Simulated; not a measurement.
Input and command of a calculation (plane waves; scalar-relativistic PAW potentials unless the input names others):

```yaml
crystal:
  lattice:
    - [-2.0076021864, 2.0076021864, 5.3458867283]
    - [2.0076021864, -2.0076021864, 5.3458867283]
    - [2.0076021864, 2.0076021864, -5.3458867283]
  atoms:
    - { symbol: Zr, position: [0.0030001079, 0.0169867391, 0.0555153504] }
    - { symbol: Zr, position: [0.7992809906, 0.270743851, 0.4733758883] }
    - { symbol: O, position: [0.8034733482, 0.8567123969, -0.0126087002] }
    - { symbol: O, position: [0.2225255216, 0.1432794765, -0.0055462292] }
    - { symbol: O, position: [0.9706560231, 0.5452680148, 0.6218759471] }
    - { symbol: O, position: [0.4510640086, -0.0829904782, 0.3673877435] }
kpoints:
  mp_grid: { grid: [8, 8, 8] }
hamiltonian:
  xc: rpbe
scf:
  occupations: { method: gaussian, width: 0.05 }
  algorithm: direct_min
  n_extra_bands: 16
output:
  forces: true
  eigenvalues: true
  stress: true
```

```bash
dft run input.yaml --threads 2 --pin off --max-ram 5120MiB --backend cpu --events-out ev --progress --plain --runs-dir out
```

Abridged log:
```
Basis set: ecut = 420 eV, 1661 PW (Γ), FFT grids on a1+a3, a2+a3, a3, exchange–correlation on 54×54×90 points (8 copies of the dense FFT grid, shifted against one another)
Bands: 40, of which v1, the nominal top of the filled ones, is band 24 counted from 1 (23 counted from 0)
Symmetry: 1 space group operations
k-points: 260 of 512 (time reversal used)
SCF iter   1: F=—  HF=-10656.954040 eV  |F-HF|=—  |Δ(HF+E_count)|=         —  Δρ=1.35e-2  dr2=2.09e-1  ethr=1.77e-3  ⟨swp⟩=10.7  Hψ=52116  notcnv=0
SCF iter   2: F=—  HF=-10656.922402 eV  |F-HF|=—  |Δ(HF+E_count)|=   3.16e-2  Δρ=2.91e-3  dr2=7.01e-3  ethr=1.39e-5  ⟨swp⟩=3.0  Hψ=46002  notcnv=0  defer=8
SCF iter   3: F=—  HF=-10656.920043 eV  |F-HF|=—  |Δ(HF+E_count)|=   2.36e-3  Δρ=3.49e-4  dr2=6.11e-5  ethr=1.39e-5  ⟨swp⟩=2.0  Hψ=17227  notcnv=0  defer=4
SCF iter   4: F=—  HF=-10656.920049 eV  |F-HF|=—  |Δ(HF+E_count)|=   5.85e-6  Δρ=6.41e-5  dr2=1.98e-6  ethr=1.27e-7  ⟨swp⟩=3.8  Hψ=20442  notcnv=0
SCF iter   5: F=—  HF=-10656.920049 eV  |F-HF|=—  |Δ(HF+E_count)|=   3.81e-7  Δρ=1.04e-5  dr2=8.77e-8  ethr=4.13e-9  ⟨swp⟩=3.0  Hψ=21068  notcnv=0
SCF iter   6: F=-10656.920049 eV  HF=-10656.920049 eV  |F-HF|=7.08e-10  |Δ(HF+E_count)|=   2.06e-8  Δρ=1.16e-6  dr2=9.15e-10  ethr=1.83e-10  ⟨swp⟩=3.0  Hψ=18135  notcnv=0
SCF 1 converged in 6 iterations: F = -10656.920049 eV  dr2 = 9.15e-10
  Residual-converged pass: ⟨swp⟩=3.0  Hψ=20659  notcnv=0  max |occ|·‖R‖ = 6.5e-6 eV (tolerance 6.7e-6 eV) dr2=9.83e-10  dr2_onsite=4.65e-11  max |Δocc| = 0.0e0
SCF converged after 6 iterations
Stability not checked: this state was not tested for a lower state beside it, because a direct minimisation reached the state, and no test of it is asked (direct_minimisation; see scf.lower_state_search)
Free energy (F): -10656.920049 eV
Harris-Foulkes:  -10656.920049 eV  (|F-HF|=7.08e-10)
Internal energy: -10656.920049 eV  (E = F + TS)
E sigma→0 (E₀):  -10656.920049 eV
Fermi energy:    9.358916 eV
--- Forces (eV/Å), atoms counted from 1 ---
  atom   1  Zr     5.91165215    -0.73060917    27.38294860
  atom   2  Zr     3.19748851    -0.19702293   -17.43717695
  atom   3  O     -1.18774229    -3.14091448   -22.36458764
  atom   4  O      0.59220697    -1.10650212     4.04894669
  atom   5  O     -9.61788422    -0.71146490     7.98940955
  atom   6  O      1.10427554     5.88649251     0.38046751
--- Stress (GPa, compression-positive) ---
       67.896885      -0.737861      -3.983534
       -0.737861       7.409937      10.971229
       -3.983534      10.971229     111.510555
  P = ⅓ Tr σ = 62.2725 GPa (622.725 kbar)
```

Apart from outputs, the input differs from a reference run on usual settings in scf.algorithm: not typed → "direct_min"; scf.n_extra_bands: not typed → 16; hamiltonian.xc: "lda" → "rpbe"; basis.ecutwfc: 420 → not typed. The reference, at the same geometry (not necessarily relaxed), gave pressure 49.77 GPa, largest force 27.074 eV/Å, gap on the mesh 2.66 eV. This run converged in 6 SCF iterations (reference: 10) with a total energy on another zero, pressure 62.27 GPa, largest force 28.023 eV/Å, gap on the mesh 2.78 eV.

Time: 2.2 min on 2 threads of Arm Neoverse V1, on a shared host, peak memory 1.7 GiB.